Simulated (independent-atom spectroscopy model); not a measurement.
**X-ray reflectivity of Ta / La / SiC**

Simulated: specular X-ray reflectivity by Parratt recursion with Névot-Croce roughness and Henke factors; no beam divergence or background; θ is the grazing angle of incidence, not 2θ. Photon energy 8047.8 eV; layers from the top.

| layer | density (g/cm³) | thickness (nm) | roughness of its top (nm) |
| --- | --- | --- | --- |
| Ta | 16.42 | 3.85 | 0.78 |
| La | 5.25 | 1.76 | 0.59 |
| SiC | 3.21 | substrate | 0.59 |

(θ (°), log₁₀ R): (0.100, -0.02), (0.150, -0.03), (0.200, -0.04), (0.250, -0.06), (0.300, -0.17), (0.350, -0.26), (0.400, -0.35), (0.450, -0.46), (0.500, -0.58), (0.550, -0.71), (0.600, -0.85), (0.650, -1.01), (0.700, -1.18), (0.750, -1.37), (0.800, -1.57), (0.850, -1.79), (0.900, -2.03), (0.950, -2.29), (1.000, -2.58), (1.050, -2.92), (1.100, -3.32), (1.150, -3.84), (1.200, -4.59), (1.250, -4.96), (1.300, -4.42), (1.350, -4.13), (1.400, -3.99), (1.450, -3.92), (1.500, -3.90), (1.550, -3.91), (1.600, -3.95), (1.650, -4.01), (1.700, -4.09), (1.750, -4.18), (1.800, -4.29), (1.850, -4.41), (1.900, -4.55), (1.950, -4.70), (2.000, -4.87), (2.050, -5.06), (2.100, -5.26), (2.150, -5.47), (2.200, -5.69), (2.250, -5.89), (2.300, -6.05), (2.350, -6.16), (2.400, -6.21), (2.450, -6.24), (2.500, -6.25), (2.550, -6.28)

The reflectivity stays below one half from 0.4° on. Away from its ends the grid shows 1 minimum deeper than 0.02 in log₁₀ R, and log₁₀ R is -6.3 at 2.55°.
